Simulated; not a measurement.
One stationary structure of SrNbO3. Calculation: r2SCAN (plane waves to 500 eV, PAW, scalar-relativistic).

```
CELL_PARAMETERS angstrom
      5.68632     0.00000     0.00000
      0.00000     8.08267     0.00000
      0.00000     0.00000     5.69235
ATOMIC_POSITIONS crystal
  Sr 0.48778 0.25000 0.99967
  Sr 0.98778 0.25000 0.50033
  Sr 0.51222 0.75000 0.00033
  Sr 0.01222 0.75000 0.49967
  Nb 0.00000 0.00000 0.00000
  Nb 0.50000 0.50000 0.50000
  Nb 0.00000 0.50000 0.00000
  Nb 0.50000 0.00000 0.50000
  O  0.00355 0.25000 0.03242
  O  0.50355 0.25000 0.46758
  O  0.99645 0.75000 0.96758
  O  0.49645 0.75000 0.53242
  O  0.27561 0.51631 0.22435
  O  0.77561 0.98369 0.27565
  O  0.72439 0.01631 0.77565
  O  0.22439 0.48369 0.72435
  O  0.72439 0.48369 0.77565
  O  0.22439 0.01631 0.72435
  O  0.27561 0.98369 0.22435
  O  0.77561 0.51631 0.27565
```

Problem. Find the space group and the Wyckoff positions (tolerance 0.01 Å).

Solution. Space group Pnma (No. 62); a = 5.6863 Å, b = 8.0827 Å, c = 5.6923 Å, α = 90.00°, β = 90.00°, γ = 90.00°

```json
[
 {"atom": "Sr", "site": "4c", "symmetry": ".m.", "x": "0.0122", "y": "0.7500", "z": "0.4997"},
 {"atom": "Nb", "site": "4a", "symmetry": "-1", "x": "0.0000", "y": "0.0000", "z": "0.0000"},
 {"atom": "O", "site": "4c", "symmetry": ".m.", "x": "0.0035", "y": "0.2500", "z": "0.0324"},
 {"atom": "O", "site": "8d", "symmetry": "1", "x": "0.2244", "y": "0.0163", "z": "0.7243"}
]
```

This is the AFLOW prototype AB3C_oP20_62_c_cd_a (as in CaTiO3).

Problem. Give the shortest distances between elements (the closest pairs, up to four, under 3.6 Å).

Solution. Nb–O 2.03 Å; O–Sr 2.65 Å; O–O 2.86 Å; Nb–Sr 3.43 Å.

- Volume per atom = 13.08 Å³
- Band gap = no gap (metallic)
- Density of states at the Fermi level = about 0.36 states/eV/atom (0.05 eV Fermi–Dirac broadening, 7×5×7 k-mesh)

No spin polarisation in the result. The d or f electrons are treated with no Hubbard U.

The run could not lose the symmetry of its start.

The first start was generated by placing the elements on the sites of a structure type. A measured structure of SrNbO3 has the same space group, Pnma (No. 62); the sites were not compared with it.
